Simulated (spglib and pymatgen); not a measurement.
Ca(AsRu)$_{2}$ in I4/mmm

Space group I4/mmm (No. 139); a = 4.182 Å, b = 4.182 Å, c = 10.409 Å, α = 90.00°, β = 90.00°, γ = 90.00°

```json
[
 {"atom": "Ca", "site": "2a", "symmetry": "4/mmm", "x": "0.0000", "y": "0.0000", "z": "0.0000"},
 {"atom": "As", "site": "4e", "symmetry": "4mm", "x": "0.0000", "y": "0.0000", "z": "0.3659"},
 {"atom": "Ru", "site": "4d", "symmetry": "-4m2", "x": "0.0000", "y": "0.5000", "z": "0.2500"}
]
```

All As atoms are moved by 0.15 Å along [111], the rest is kept.

### Question
Give the symmetry of the changed crystal and its independent sites.

### Answer
Monoclinic, point group m (order 2, from 16), Pearson symbol mS10. Geometry alone; nothing is said of energy. Sites in one of the equivalent settings:

Space group Cm (No. 8); a = 5.9135 Å, b = 5.9135 Å, c = 5.9857 Å, α = 90.00°, β = 119.60°, γ = 90.00°

```csv
atom,site,symmetry,x,y,z
Ca,2a,m,0.0000,0.0000,0.0000
As,2a,m,0.3659,0.0000,0.7569
As,2a,m,0.1341,0.5000,0.2932
Ru,4b,1,0.5000,0.2500,0.5000
```

Coordinates from mp-5610 of the Materials Project (computed, not measured). By spglib and pymatgen, symprec 0.01 Å.
